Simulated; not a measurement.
SiO₂ in space group C2/c (No. 15; Si on 8f, O on 8f, O on 4e, O on 4d), DFT-PBEsol with PAW potentials, all energies at zero smearing, with the estimated change up to a 700 eV cutoff added, with one set of potentials and settings (totals compare only within such a set). Cell of 12 atoms (4 Si, 8 O): -6986.490 eV.

```tsv
element	reference phase	E (eV/atom)
Si	Fd-3m, 2 atoms in the cell	-621.4920
O	C2/m, 4 atoms in the cell, spin-polarised	-558.3554
```

Formation energy per atom, worked out: (-6986.490 − 4×(-621.4920) − 8×(-558.3554))/12 = -2.807 eV/atom (-271 kJ per mol of atoms), at 0 K, without zero-point energy or fitted corrections.

The workflow started from a Materials Project entry (that database holds measured and hypothetical structures alike); the Crystallography Open Database files this formula in space group No. 15, but the cells were not matched. It is not the phase usual at ambient conditions (space group No. 92, 152, 154). The PBEsol relaxation kept the symmetry of its start; of distortions, only those at the zone centre were tested. The references are the lowest solids computed at this level, not always the standard phases (solids in place of the gases).

Potentials: the later of the program's two PAW sets.
